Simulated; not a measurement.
NaFeO2-type NaCmSe2

The computed numbers are results of PBE, scalar-relativistic (collinear spin) in a plane-wave PAW code at 420 eV, 4×7×7 k-mesh, Gaussian smearing of 0.05 eV. The datasets are the program's generated set soft_2.

```yaml
crystal:
  lattice:
    - [4.23139, 2.44300, 13.99787]
    - [-2.11570, 1.22150, 6.99893]
    - [0.00000, -2.44300, 6.99893]
  atoms:
    - { symbol: Na, position: [0.25000, 0.50000, 0.50000] }
    - { symbol: Cm, position: [0.00000, 0.00000, 0.00000] }
    - { symbol: Se, position: [0.12788, 0.25575, 0.25575] }
    - { symbol: Se, position: [0.37212, 0.74425, 0.74425] }
    - { symbol: Na, position: [0.75000, 0.50000, 0.50000] }
    - { symbol: Cm, position: [0.50000, 0.00000, 0.00000] }
    - { symbol: Se, position: [0.62788, 0.25575, 0.25575] }
    - { symbol: Se, position: [0.87212, 0.74425, 0.74425] }
```

The structure was built from a prototype; whether the compound forms in it isn't claimed.

Starting moments: Cm 7.4 μB on each such atom, all parallel.

The run ends ferromagnetic, with site spin moments Cm 6.69 μB.

The cell above (space group R-3m at a tolerance of 0.05 Å) comes from a relaxation within its symmetry on a finer mesh. All atoms were then moved at random (spread 0.15 Å) and the cell was relaxed without symmetry at fixed volume.

Q: What does it relax into?

A: It returns: the energy ends within 0.1 meV/atom of the undisturbed cell and space group R-3m is found again (tolerance 0.05 Å). The test covers only distortions that fit this cell.

```tsv
step (a selection, trial steps included)	E − E(end) (meV/atom)
1	164.1
2	26.9
3	6.3
4	1.6
5	0.0
6	0.0
```

For elements this heavy, spin–orbit coupling would shift levels and gaps; it isn't included here. The program warned that another magnetic order may lie lower. Site moments are of spin, integrated over atomic spheres. Only parallel moments were tried, so the real magnetic order may be another.

Wall-clock times with 8 atoms in the input, where recorded: PBE single point, 2.3 min; PBE fixed-volume relaxation, 21 min. They ran on 2 threads (processor not recorded). The times give a sense of scale, and aren't a controlled comparison. The program was a development build.
